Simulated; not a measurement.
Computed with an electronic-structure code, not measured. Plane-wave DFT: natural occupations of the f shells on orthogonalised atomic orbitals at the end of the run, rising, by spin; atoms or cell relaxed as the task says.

```
cell
1.0
     7.3124    0.0000    0.0000
     0.0000    4.4439    0.0000
    -0.0119    0.0000    7.8827
Eu Zn Pd
4 4 4
Direct
  0.0133 0.5000 0.3046
  0.5130 0.5000 0.1944
  0.9869 0.0000 0.6957
  0.4867 0.0000 0.8055
  0.6672 0.5000 0.5773
  0.1673 0.5000 0.9224
  0.3328 0.0000 0.4227
  0.8327 0.0000 0.0776
  0.2930 0.5000 0.6009
  0.7933 0.5000 0.8990
  0.7073 0.0000 0.3987
  0.2064 0.0000 0.1012
```

Starting moments (μB): Eu number 1 6.73, Eu number 2 6.75, Eu number 3 6.75, Eu number 4 6.75; others 0.

| quantity | value |
| --- | --- |
| cell charge | 0 e |
| spin | collinear |
| scf start | atoms |
| lower state search | off |
| functional | PBE |
| wave cutoff | 420 eV |
| k mesh | 4, 4, 2 |
| k shift | 0, 0, 0 mesh steps |
| gaussian smearing | 0.1 eV |
| task | single point |

Task: How are the f shells occupied at the end?

Result: 

```json
{"shell atom": "1", "shell element": "Eu", "shell spin": "up", "shell occupation 1 (e)": "0.95", "shell occupation 2 (e)": "0.96", "shell occupation 3 (e)": "0.96", "shell occupation 4 (e)": "0.97", "shell occupation 5 (e)": "0.97", "shell occupation 6 (e)": "0.98", "shell occupation 7 (e)": "0.98"}
{"shell atom": "1", "shell element": "Eu", "shell spin": "down", "shell occupation 1 (e)": "0", "shell occupation 2 (e)": "0", "shell occupation 3 (e)": "0", "shell occupation 4 (e)": "0", "shell occupation 5 (e)": "0", "shell occupation 6 (e)": "0.01", "shell occupation 7 (e)": "0.01"}
{"shell atom": "2", "shell element": "Eu", "shell spin": "up", "shell occupation 1 (e)": "0.95", "shell occupation 2 (e)": "0.96", "shell occupation 3 (e)": "0.96", "shell occupation 4 (e)": "0.97", "shell occupation 5 (e)": "0.97", "shell occupation 6 (e)": "0.98", "shell occupation 7 (e)": "0.98"}
{"shell atom": "2", "shell element": "Eu", "shell spin": "down", "shell occupation 1 (e)": "0", "shell occupation 2 (e)": "0", "shell occupation 3 (e)": "0", "shell occupation 4 (e)": "0", "shell occupation 5 (e)": "0", "shell occupation 6 (e)": "0.01", "shell occupation 7 (e)": "0.01"}
{"shell atom": "3", "shell element": "Eu", "shell spin": "up", "shell occupation 1 (e)": "0.95", "shell occupation 2 (e)": "0.96", "shell occupation 3 (e)": "0.96", "shell occupation 4 (e)": "0.97", "shell occupation 5 (e)": "0.97", "shell occupation 6 (e)": "0.98", "shell occupation 7 (e)": "0.98"}
{"shell atom": "3", "shell element": "Eu", "shell spin": "down", "shell occupation 1 (e)": "0", "shell occupation 2 (e)": "0", "shell occupation 3 (e)": "0", "shell occupation 4 (e)": "0", "shell occupation 5 (e)": "0", "shell occupation 6 (e)": "0.01", "shell occupation 7 (e)": "0.01"}
{"shell atom": "4", "shell element": "Eu", "shell spin": "up", "shell occupation 1 (e)": "0.95", "shell occupation 2 (e)": "0.96", "shell occupation 3 (e)": "0.96", "shell occupation 4 (e)": "0.97", "shell occupation 5 (e)": "0.97", "shell occupation 6 (e)": "0.98", "shell occupation 7 (e)": "0.98"}
{"shell atom": "4", "shell element": "Eu", "shell spin": "down", "shell occupation 1 (e)": "0", "shell occupation 2 (e)": "0", "shell occupation 3 (e)": "0", "shell occupation 4 (e)": "0", "shell occupation 5 (e)": "0", "shell occupation 6 (e)": "0.01", "shell occupation 7 (e)": "0.01"}
```

Caveats: 4f shell without a U, which puts 4f levels too near the Fermi level; coarse k mesh; occupations loosely converged; open f or d shells may hold a state above the lowest.

The PBE single point behind this (12 atoms in its input) took 41 s on 8 threads of Arm Neoverse V2, with a peak memory of 2 GiB. Launch command: `dft run input.yaml --threads 8 --pin off --max-ram 14336MiB --backend cpu --events-out ev --progress --plain --runs-dir out`. The host was shared, and the program was a development build.
